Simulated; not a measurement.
AlPd (CsCl type, Pm-3m) under volume change, DFT-PBE with PAW potentials, scaled uniformly.

| V (Å³/atom) | E − E(relaxed) (meV/atom) | P (GPa) |
|---|---|---|
| 13.238 | 67.8 | 18.13 |
| 13.674 | 28.3 | 11.03 |
| 14.111 | 6.7 | 5.04 |
| 14.547 | 0.0 | 0.00 |
| 14.983 | 6.0 | -4.25 |
| 15.420 | 22.6 | -7.84 |
| 15.856 | 48.1 | -10.85 |

**Question.** What does a third-order Birch–Murnaghan fit give for V₀, B₀ and B′?

**Answer.** V₀ = 14.55 Å³/atom, B₀ = 154 GPa, B′ = 4.7.

The start of the workflow was typed in or built on a structure type; the Crystallography Open Database copy checked does not list it. Whether it is the stable phase at ambient conditions was not checked. Symmetry was held in the PBE relaxation; whether a distortion lowers the energy is not shown. The run is not spin-polarised.

Potentials: the earlier of the program's two PAW sets.
